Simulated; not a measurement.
Rb2PdF6 (space group Fm-3m)

```xyz
9
Lattice="0.0000 4.2816 4.2816 4.2816 0.0000 4.2816 4.2816 4.2816 0.0000" Properties=species:S:1:pos:R:3 pbc="T T T"
Rb     6.4224     6.4224     6.4224
Rb     2.1408     2.1408     2.1408
Pd     0.0000     0.0000     0.0000
F      4.2816     4.2816     6.6472
F      4.2816     4.2816     1.9161
F      6.6472     4.2816     4.2816
F      1.9161     4.2816     4.2816
F      4.2816     6.6472     4.2816
F      4.2816     1.9161     4.2816
```

The volume is varied about the relaxed value V₀ at fixed cell shape. The atoms relax within the cell's symmetry.

These are PBEsol (plane waves to 420 eV, PAW, scalar-relativistic) values and carry that method's errors. k mesh 7×7×7 (Γ-centred), Fermi-Dirac smearing 0.05 eV. Energies are smeared free energies. Rb2PdF6 is run without spin polarisation and with no Hubbard U. Rb2PdF6 was relaxed with its symmetry unable to fall. The zero of ΔE is the relaxed starting cell.

```json
[
 {"V (Å³/atom)": "15.698", "ΔE (meV/atom)": "12.0"},
 {"V (Å³/atom)": "16.135", "ΔE (meV/atom)": "6.3"},
 {"V (Å³/atom)": "16.571", "ΔE (meV/atom)": "2.7"},
 {"V (Å³/atom)": "17.007", "ΔE (meV/atom)": "0.6"},
 {"V (Å³/atom)": "17.443", "ΔE (meV/atom)": "0.0"},
 {"V (Å³/atom)": "17.879", "ΔE (meV/atom)": "0.5"},
 {"V (Å³/atom)": "18.315", "ΔE (meV/atom)": "2.1"},
 {"V (Å³/atom)": "18.751", "ΔE (meV/atom)": "4.5"},
 {"V (Å³/atom)": "19.187", "ΔE (meV/atom)": "7.6"}
]
```

What bulk modulus B₀ follows from a third-order Birch-Murnaghan fit?

17.3 GPa.

What is the fitted pressure derivative B₀′?

5.7.

(A scan under strain: stresses follow from slopes of the energy per volume, elastic moduli from its curvatures.)
